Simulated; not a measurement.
TaP in space group I4_1md (No. 109; Ta on 4a, P on 4a) under volume change, the unnamed program at the LDA level (PAW), shape and atoms relaxed at each volume.

```tsv
V (Å³/atom)	E − E(relaxed) (meV/atom)	P (GPa)
13.809	101.6	25.80
14.264	…	…
14.720	10.1	7.32
15.175	0.0	0.00
15.630	…	…
16.085	34.8	-11.64
16.540	74.5	-16.23
```

Problem. Fill in the missing entries.

Solution. 
- 14.264, E − E(relaxed) (meV/atom): 42.8
- 14.264, P (GPa): 15.86
- 15.630, E − E(relaxed) (meV/atom): 9.1
- 15.630, P (GPa): -6.27

Problem. What does a third-order Birch–Murnaghan fit give for V₀, B₀ and B′?

Solution. V₀ = 15.18 Å³/atom, B₀ = 225 GPa, B′ = 4.1.

The first step of the workflow began from a Materials Project structure, measured or hypothetical; the Crystallography Open Database copy checked does not list it. COD files the formula under space group No. 141. Its standing as an ambient phase is unchecked. Symmetry was held in the LDA relaxation; its stability against distortions is not shown here. The run is not spin-polarised. Spin–orbit coupling is left out wherever it is not named.

Potentials: the earlier of the program's two PAW sets. The files were generated under PBE; for other functionals the program regenerates the frozen cores, and for LDA and PBEsol the local potential too.
